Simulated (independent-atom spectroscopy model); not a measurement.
# Electron backscattering and penetration of Rb₂AgBr₃

Material: Rb₂AgBr₃, density 4.069 g/cm³ (from a DFT-relaxed cell). Monte Carlo simulation with 6000 electron tracks, free-atom Dirac elastic cross sections and the Joy-Luo stopping power; no straggling, secondaries or channelling.

Beam tilt 30° from the normal.

```
beam (keV)  backscatter coefficient  mean exit energy / beam energy  depth holding 99 % of tracks (nm)  median deposition depth (nm)  radius holding 90 % of exits (nm)
         5                     0.38                            0.71                                250                            72                                140
        10                     0.38                            0.73                                740                           220                                410
        30                     0.41                            0.73                               4500                          1300                               2500
```

Run: 1.3 s of CPU time on 1 thread of Intel(R) Xeon(R) Processor @ 2.60GHz (shared host), peak memory 0.87 GiB.
